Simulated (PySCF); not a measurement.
What different calculations give for C4H8S (SMILES CC1CSC1)

```
quantity                         value                    level  conditions
--------------------------  ----------  -----------------------  ----------
dipole moment                   2.00 D     PBE/def2-TZVP, PySCF         [1]
dipole moment                   2.12 D  r2SCAN/def2-TZVP, PySCF         [1]
highest occupied level        -5.01 eV     PBE/def2-TZVP, PySCF         [1]
highest occupied level        -5.24 eV  r2SCAN/def2-TZVP, PySCF         [1]
mean static polarisability  66.3 bohr³     PBE/def2-TZVP, PySCF         [1]
mean static polarisability  65.2 bohr³  r2SCAN/def2-TZVP, PySCF         [1]
orbital gap                    4.29 eV     PBE/def2-TZVP, PySCF         [1]
orbital gap                    4.76 eV  r2SCAN/def2-TZVP, PySCF         [1]
```

[1] gas phase, geometry ωB97X-D3(BJ)/def2-SVP.

Read each number with its level of theory.
